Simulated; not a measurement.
**Two states of NbP**

```
Nb P
1.0
     2.90604    2.90604    0.00000
    -2.90604    2.90604    0.00000
     0.00000    0.00000    5.81207
Nb P
2 2
Direct
  0.00000 0.00000 0.00000
  0.50000 0.50000 0.50000
  0.50000 0.00000 0.25000
  0.00000 0.50000 0.75000
```

Method: r2SCAN; PAW, plane waves to 500 eV, 6×6×4 Γ-centred mesh, fermi-dirac occupations (width 0.0112 eV), atoms fixed.

State A: Nb1 down, Nb2 down (collinear spin). State B: Nb1 up, Nb2 down (collinear spin).

Q: Compare the two self-consistent states.

A: State A is lower by 17.4 meV an atom at zero smearing.

```csv
state,free energy (meV/atom),largest moment in a small sphere (μB),net moment (μB/cell),gap on mesh (eV),pressure (GPa),largest force (eV/Å)
A,0.0,0.82,2.33,metal,-9.0,0.10
B,17.3,0.49,0.00,metal,-10.0,0.00
```

Origin: a known structure type with other elements, at an estimated volume, so it need not be a known compound. Caveats: the state breaks the symmetry of the cell; atoms or cell far from equilibrium.

Run times: of two timed runs behind this (inputs of 4 atoms), the shorter needed 2.6 min of wall time and the longer 4 min, on one thread (processor not recorded). The program was a development build.
